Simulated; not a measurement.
The relaxed structure here is a generated cell of Nb: the first start was made by placing the elements on the sites of a structure type, and the end was not matched to a known phase here, so it may be hypothetical. Known forms of Nb include space group No. 229.

A relaxed structure of Nb. Space group Pm-3n (No. 223). These are r2SCAN (plane waves to 500 eV, PAW, scalar-relativistic) values and carry that method's errors.

Space group Pm-3n (No. 223); a = 5.291 Å, b = 5.291 Å, c = 5.291 Å, α = 90.00°, β = 90.00°, γ = 90.00°

| atom | site | symmetry | x | y | z |
|---|---|---|---|---|---|
| Nb | 6c | -4m.2 | 0.0000 | 0.5000 | 0.2500 |
| Nb | 2a | m-3. | 0.0000 | 0.0000 | 0.0000 |

* **Volume per atom**: 18.51 Å³
* **Band gap**: zero (metallic)
* **Density of states at the Fermi level**: about 1.3 states/eV/atom (0.05 eV Fermi–Dirac broadening, 9×9×9 k-mesh)
* **Shortest distances**: Nb–Nb 2.65 Å
* **k-mesh**: 9×9×9

Band energies at high-symmetry points (eV from the Fermi level; labels of this space group; no spin-orbit coupling), from −5 eV up to 1.9 eV:

```json
[
 {"point": "Γ", "energies": "-3.62 -3.62 -2.74 -2.74 -2.74 -2.66 -2.10 -1.95 -1.95 -1.95 -1.35 -1.35 -1.35 -1.21 -0.69 -0.69 -0.37 -0.37 -0.37 -0.11 -0.11 0.65 0.65 0.65"},
 {"point": "X", "energies": "-4.55 -4.55 -3.64 -3.64 -2.71 -2.71 -2.37 -2.37 -2.10 -2.10 -1.72 -1.72 -1.11 -1.11 -0.94 -0.94 -0.05 -0.05 0.08 0.08 0.20 0.20 0.37 0.37 1.71 1.71 1.88 1.88"},
 {"point": "M", "energies": "-3.57 -3.57 -3.52 -3.50 -3.42 -3.12 -3.12 -2.01 -1.74 -1.74 -1.50 -1.44 -1.23 -1.09 -1.09 -0.79 -0.42 -0.37 -0.31 -0.31 -0.01 0.40 0.40 1.43 1.43 1.46 1.72"},
 {"point": "R", "energies": "-3.13 -3.13 -3.13 -3.13 -3.13 -3.13 -2.42 -2.42 -1.85 -1.85 -1.85 -1.85 -0.92 -0.92 -0.92 -0.92 -0.92 -0.92 0.13 0.13 0.13 0.13 0.13 0.13"}
]
```

No spin polarisation in the result.

The run could not lose the symmetry of its start, so the end can be a saddle point.

All atoms sit on sites fixed by symmetry, so only the cell could relax.
